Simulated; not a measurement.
Problem. Each is relaxed and computed with DFT-PBE with PAW potentials. Which is the only metal?
A) SiC, Pm-3n (Si on 6c, C on 6d)
B) SiO2, P4_2/nmc (Si on 2a, O on 4d)
C) SrCdSiS4, Ama2 (Pearson symbol oS28)
D) VSi2, P6/mmm (V on 1a, Si on 2d)

Solution. D, VSi2, P6/mmm (V on 1a, Si on 2d). VSi2: metal; SiC: gap 1.88 eV (indirect); SrCdSiS4: gap 2.70 eV (indirect); SiO2: gap 5.04 eV (indirect). Constructed cells (a structure type filled with these elements, in neither database checked): VSi2, P6/mmm (V on 1a, Si on 2d); SiO2, P4_2/nmc (Si on 2a, O on 4d). Typed or built starts, not in the databases checked: SiC, Pm-3n (Si on 6c, C on 6d). Not the usual ambient phase: SiC, Pm-3n (Si on 6c, C on 6d); SiO2, P4_2/nmc (Si on 2a, O on 4d). Standing as an ambient phase not checked: SrCdSiS4, Ama2 (Pearson symbol oS28). Began spin-polarised and lost the moments: VSi2, P6/mmm (V on 1a, Si on 2d). All cells were relaxed under the symmetry of their starts (and spin orders); stability against distortions was not tested throughout. Spin–orbit coupling is left out wherever it is not named.

Potentials: the later of the program's two PAW sets.
